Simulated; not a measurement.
## How the vibrations of LiPb change with volume

Method: DFT LDA, scalar-relativistic, plane waves, PAW. Settings: 420 eV plane-wave cutoff, Γ-centred 12×12×12 mesh, Fermi-Dirac smearing of 0.15 eV. No spin polarisation. Phonons by linear response, acoustic sum rule imposed.

Equilibrium structure at this level:
```cif
data_structure
_symmetry_space_group_name_H-M 'Pm-3m'
_symmetry_Int_Tables_number 221
_cell_length_a 3.4657
_cell_length_b 3.4657
_cell_length_c 3.4657
_cell_angle_alpha 90.000
_cell_angle_beta 90.000
_cell_angle_gamma 90.000
_cell_volume 41.63
loop_
_atom_site_label
_atom_site_type_symbol
_atom_site_symmetry_multiplicity
_atom_site_Wyckoff_symbol
_atom_site_fract_x
_atom_site_fract_y
_atom_site_fract_z
_atom_site_occupancy
Li1 Li 1 b 0.50000 0.50000 0.50000 1
Pb1 Pb 1 a 0.00000 0.00000 0.00000 1
```

In a metal, frequencies depend on the k mesh and the smearing, soft modes most. Spin–orbit coupling is left out, which can shift energies with elements as heavy as these.

Cells at 0.98 and 1.02 times the equilibrium volume were relaxed in shape and atoms as far as symmetry leaves them free; γ = −d ln ν / d ln V, modes matched by rank.

Task: Give the optical frequencies at Γ (cm⁻¹) at the three volumes and the mode Grüneisen parameters.

Result:
```json
{"0.98 V": "264", "V": "257", "1.02 V": "250", "γ": "1.37", "degeneracy": "3"}
```

Task: What pressures hold the two strained cells, and what bulk modulus follows?

Result: 0.84 GPa at 0.98 V and -0.75 GPa at 1.02 V, so B = −dP/d ln V ≈ 40 GPa.

Wall times, where recorded: LDA fixed-volume relaxation (2 runs, 2 atoms), 11 s each; LDA cell relaxation (2 atoms), 14 s; LDA phonon run (3 runs), 45 to 56 s each. They ran on one thread of Intel Xeon 6975P-C (Granite Rapids). Launch command: `dft run input.yaml --threads 1 --pin off --max-ram 3072MiB --backend cpu --events-out ev --progress --plain --runs-dir out`. This isn't a like-for-like benchmark. The hosts were shared, and the program was a development build.
